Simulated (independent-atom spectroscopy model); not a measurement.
Calculated for a thin film: kinematic factor at the mean atomic weight, Rutherford cross section in the laboratory frame with L'Ecuyer screening, area = atoms × cross section. Energy loss, isotope splitting and nuclear resonances are left out, resolution is ideal, and atoms about as light as the ion give no peak. Conditions: 1.5 MeV ⁴He ions, scattering angle 150°.

Question: Which composition gives this spectrum?

| energy (keV) | relative intensity |
| --- | --- |
| 1147 | 92.7 |
| 1164 | 100.0 |
| 1284 | 96.9 |
| 1352 | 98.4 |

In this model the signal per atom, relative to the largest, is 0.188 for the peak at 1147, 0.203 for the peak at 1164, 0.492 for the peak at 1284, 1.00 for the peak at 1352.

A. NdFe₅Co₅Mo₂
B. Nd₂Fe₃Co₇Mo₃
C. Nd₂Fe₁₀Co₇Mo
D. Nd₂Fe₄Co₃Mo

Answer: A. Assignments: 1147 Fe, 1164 Co, 1284 Mo, 1352 Nd. Intensity over signal per atom gives Fe 92.7/0.188 ≈ 490, Co 100.0/0.203 ≈ 490, Mo 96.9/0.492 ≈ 200, Nd 98.4/1.00 ≈ 98, in the ratio 5 : 5 : 2 : 1.
